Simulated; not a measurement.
FeS₂ (marcasite type, space group Pnnm)

```yaml
crystal:
  lattice:
    - [4.43883, 0.00000, 0.00000]
    - [0.00000, 5.40951, 0.00000]
    - [0.00000, 0.00000, 3.38961]
  atoms:
    - { symbol: Fe, position: [0.00000, 0.00000, 0.00000] }
    - { symbol: Fe, position: [0.50000, 0.50000, 0.50000] }
    - { symbol: S, position: [0.20628, 0.37518, 0.00000] }
    - { symbol: S, position: [0.70628, 0.12482, 0.50000] }
    - { symbol: S, position: [0.29372, 0.87518, 0.50000] }
    - { symbol: S, position: [0.79372, 0.62482, 0.00000] }
```

The volume is varied about the relaxed value V₀ at fixed cell shape. The atoms relax within the cell's symmetry.

Method: PBE (plane waves to 420 eV, PAW, scalar-relativistic). k mesh 8×7×10 (Γ-centred), Fermi-Dirac smearing 0.05 eV. The energy includes the smearing's −TS. Stress and pressure are positive under compression. With the shape held, the modulus is that of even scaling; a crystal free to change shape is softer. FeS2 is run without spin polarisation. FeS2 was relaxed with its symmetry unable to fall. Relaxed FeS2 has the space group of a phase filed in the COD or a table of measured cells, and wasn't matched to it further. ΔE is measured from the relaxed starting cell.

```
V (Å³/atom)  ΔE (meV/atom)
-----------  -------------
11.395               226.9
11.829            withheld
12.263                71.1
12.697                29.6
13.131                 6.9
13.565                 0.0
13.999                 6.1
14.433                23.1
14.867                49.2
15.301                82.7
15.736               122.5
```

Fit a third-order Birch-Murnaghan form (E₀, V₀, B₀, B₀′ free) to the given rows and predict ΔE at V = 11.829.

Least squares on the 10 given rows: ΔE = E₀ + (9V₀B₀/16)·y²·[2 + (B₀′ − 4)y], y = (V₀/V)^(2/3) − 1, with V₀ = 13.566 Å³/atom, B₀ = 150.1 GPa (160.2 GPa = 1 eV/Å³; the term in eV is multiplied by 1000), B₀′ = 4.72, E₀ = 0.02 meV/atom; root-mean-square residual 0.06 meV/atom. At 11.829 the fit gives 135.3 meV/atom; the calculation gives 135.3 meV/atom, the same to the digits shown. For the pressure the fit gives 28.5 GPa against the computed 28.4 GPa.

(Under strain, the slope of the energy per volume gives the stress and its curvature an elastic modulus.)
